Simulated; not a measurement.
LaCuSeO in space group P4/nmm (No. 129; La on 2c, Cu on 2b, Se on 2c, O on 2a), the unnamed program at the PBEsol level (PAW), all energies at zero smearing, with the estimated change up to a 700 eV cutoff added, with one set of potentials and settings (totals compare only within such a set). Cell of 8 atoms (2 La, 2 Cu, 2 Se, 2 O): -37481.462 eV.

```tsv
element	reference phase	E (eV/atom)
La	P6_3/mmc, 4 atoms in the cell	-6161.2767
Cu	Fm-3m, 1 atoms in the cell	-6588.7768
Se	P3_121, 3 atoms in the cell	-5424.2079
O	C2/m, 4 atoms in the cell, spin-polarised	-558.3554
```

Formation energy per atom, worked out: (-37481.462 − 2×(-6161.2767) − 2×(-6588.7768) − 2×(-5424.2079) − 2×(-558.3554))/8 = -2.029 eV/atom (-196 kJ per mol of atoms), at 0 K, without zero-point energy or fitted corrections.

The workflow started from a Materials Project entry (that database holds measured and hypothetical structures alike); the Crystallography Open Database files this formula in space group No. 129, but the cells were not matched. Its standing as an ambient phase is unchecked. Symmetry was held in the PBEsol relaxation; whether a distortion lowers the energy is not shown. No spin polarisation was allowed. No Hubbard U is applied. The references are the lowest solids computed at this level, not always the standard phases (solids in place of the gases). Scalar-relativistic: spin–orbit coupling is off unless named, which matters more the heavier the elements.

Potentials: the later of the program's two PAW sets.
